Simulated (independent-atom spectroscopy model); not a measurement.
## ErTiGe: ion backscattering

Material: ErTiGe, density 7.937 g/cm³ (from a cell in the Crystallography Open Database). Calculated for a thin film: kinematic factor at the mean atomic weight, Rutherford cross section in the laboratory frame with L'Ecuyer screening, area = atoms × cross section. Energy loss, isotope splitting and nuclear resonances are left out, resolution is ideal, and atoms about as light as the ion give no peak.

Conditions: 1 MeV ⁴He ions, scattering angle 170°.

```tsv
energy (keV)	assignment	relative intensity	kinematic factor	cross section (b/sr)
717	Ti	10.6	0.7170	2.50
803	Ge	22.4	0.8033	5.30
909	Er	100.0	0.9094	23.6
```

Task: How do the shares of the listed intensity compare with the atomic fractions?

Result: Er: 75.2 % of the intensity, 33.3 % of the atoms; Ge: 16.9 % of the intensity, 33.3 % of the atoms; Ti: 7.9 % of the intensity, 33.3 % of the atoms. The Rutherford cross section grows roughly as Z².
